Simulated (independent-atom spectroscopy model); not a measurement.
YMn₂Si₂: ion backscattering

Material: YMn₂Si₂, density 5.259 g/cm³ (from a cell in the Crystallography Open Database). Simulated ion backscattering from a thin film (Rutherford cross sections with L'Ecuyer screening, mean atomic weights, no energy loss or resonances); ideal resolution, and atoms about as light as the ion give no peak.

Conditions: 1.5 MeV ⁴He ions, scattering angle 160°.

| energy (keV) | assignment | relative intensity | kinematic factor | cross section (b/sr) |
| --- | --- | --- | --- | --- |
| 860 | Si | 25.1 | 0.5731 | 0.461 |
| 1130 | Mn | 82.0 | 0.7534 | 1.51 |
| 1259 | Y | 100.0 | 0.8396 | 3.68 |

Q: How do the shares of the listed intensity compare with the atomic fractions?

A: Y: 48.3 % of the intensity, 20.0 % of the atoms; Mn: 39.6 % of the intensity, 40.0 % of the atoms; Si: 12.1 % of the intensity, 40.0 % of the atoms. The Rutherford cross section grows roughly as Z².
